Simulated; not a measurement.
## Barrier of one jump, Sb in Si2W

Method: DFT PBE, scalar-relativistic, plane waves, PAW. Settings: 420 eV cutoff, 4×4×3 k-mesh, shifted by half a step, Gaussian smearing of 0.10 eV, no spin polarisation.

Host crystal, relaxed:

```xyz
3
Lattice="-1.6145 1.6145 3.9334 1.6145 -1.6145 3.9334 1.6145 1.6145 -3.9334" Properties=species:S:1:pos:R:3 pbc="T T T"
Si    0.0000    0.0000    2.6320
Si    0.0000    0.0000    5.2348
W     0.0000    0.0000    0.0000
```

In a supercell of 24 host sites, Sb trades places with a neighbouring W vacancy, moving 3.23 Å between the relaxed ends. Climbing-image nudged elastic band at fixed cell with images 0 (start) to 6 (end), the path measured over all atoms, converged to 0.05 eV/Å; the order of the saddle wasn't checked, and the small cell leaves errors of about a tenth of an eV.

Supercell rows in host cell vectors: -2 0 -2; 0 -2 -2; -1 -1 0. Sb was set at (0.000, 0.000, 0.000) of the host cell.

At the relaxed start Sb has 2 Si at 2.73 Å, 8 Si at 2.76 Å.

A cell with an odd number of electrons and no spin polarisation is a metal by construction and may be lower with spin. Spin-orbit coupling is left out, which matters for the bands and energies of heavy elements.

**Question.** How high is the barrier, and where does the atom pass?

**Answer.** 1.04 eV at image 3, where Sb has 4 Si at 2.43 Å, 4 Si at 3.09 Å.

Cost: 1 run of about 60 core-minutes, on Intel Xeon Processor @ 2.50GHz (Skylake/Cascade Lake) (shared hosts).